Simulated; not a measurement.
LuAlN$_{2}$ in space group P3m1 (No. 156; Lu on 1b, N on 1b, Al on 1c, N on 1c), plane-wave PAW PBEsol. The conduction-band minimum lies at Γ, with 1 equivalent valley. Second derivatives d²E/dk² of the lowest band at one valley (eV·Å²), along Cartesian directions:

```csv
direction,d²E/dk²
[100],31.99
[010],31.99
[001],21.66
[110],31.99
[101],26.83
[011],26.83
```

Find the principal effective masses, the density-of-states mass and the conductivity mass.

Off-diagonal terms follow from H_xy = H[110] − (H_xx + H_yy)/2, and m*/mₑ = 7.620 eV·Å² over each eigenvalue: 0.24, 0.24, 0.35. One valley's DOS mass (m₁m₂m₃)^(1/3) = 0.27, conductivity mass 3/(Σ 1/mᵢ) = 0.27 mₑ.

What effective density of states Nc follows at 300 K for parabolic valleys?

Nc = 2.509e19 × 1 × (0.27)^(3/2) ≈ 3.5e18 cm⁻³.

With the computed static dielectric constant 11.1 (mean of the diagonal), estimate a hydrogenic donor's binding energy and radius.

E = 13.606 eV × 0.27/11.1² ≈ 30 meV; a = 0.529 Å × ε/m* ≈ 22 Å. Semilocal masses tend to be too small when the gap is underestimated.

The start of the workflow was typed in or built on a structure type; neither database checked (COD, Materials Project) lists it. Whether it is the stable phase at ambient conditions was not checked. The cell was relaxed with PBEsol under the symmetry of its start; its stability against distortions is not shown here. Scalar-relativistic: spin–orbit coupling is off unless named, which matters more the heavier the elements.

Potentials: the earlier of the program's two PAW sets. The files were generated under PBE; for other functionals the program regenerates the frozen cores, and for LDA and PBEsol the local potential too.
